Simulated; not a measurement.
# SiS: computed property card

SiS:
Space group P4/nmm, origin choice 1 (No. 129); a = b = 4.280 Å, c = 3.831 Å, α = β = γ = 90.00°

```json
[
 {"atom": "Si", "site": "2c", "symmetry": "4mm", "x": "0.0000", "y": "0.5000", "z": "0.2631"},
 {"atom": "S", "site": "2a", "symmetry": "-4m2", "x": "0.0000", "y": "0.0000", "z": "0.0000"}
]
```

Space group P4/nmm (No. 129); conventional cell a = b = 4.2799 Å, c = 3.8309 Å, α = β = γ = 90.00°.

Method: DFT-LDA with PAW potentials. The cell and atoms are relaxed at this level. Other levels are named where they apply.

Cell and energy:

Volume per atom: 17.54 Å³
Density: 2.85 g/cm³
Formation energy from the elements (no fitted shifts): -0.008 eV/atom

Electronic structure:

Electronic character: metallic (no gap)
Density of states at the Fermi level: 0.15 states/eV per atom (mean over ±0.08 eV)

Mechanics:

- Bulk modulus (Birch–Murnaghan fit) = 32.3 GPa
- Pressure derivative B′ = 7.6

Phonons:

- Highest zone-centre frequency: 316 cm⁻¹
- Zone-centre stability: no imaginary mode at Γ

The start of the workflow was typed in or built on a structure type; neither database checked (COD, Materials Project) lists it. Whether it is the stable phase at ambient conditions was not checked. Symmetry was held in the LDA relaxation. A crystal of weakly bound layers computed without a dispersion correction: the cell and the soft elastic constants depend strongly on that. As this level gives no gap, phonon frequencies hold no LO–TO term and depend on the k-mesh and smearing (Fermi–Dirac, 0.1 eV here). The references are the lowest solids computed at this level, not always the standard phases.

Potentials: the earlier of the program's two PAW sets. The files were generated under PBE; for other functionals the program regenerates the frozen cores, and for LDA and PBEsol the local potential too.
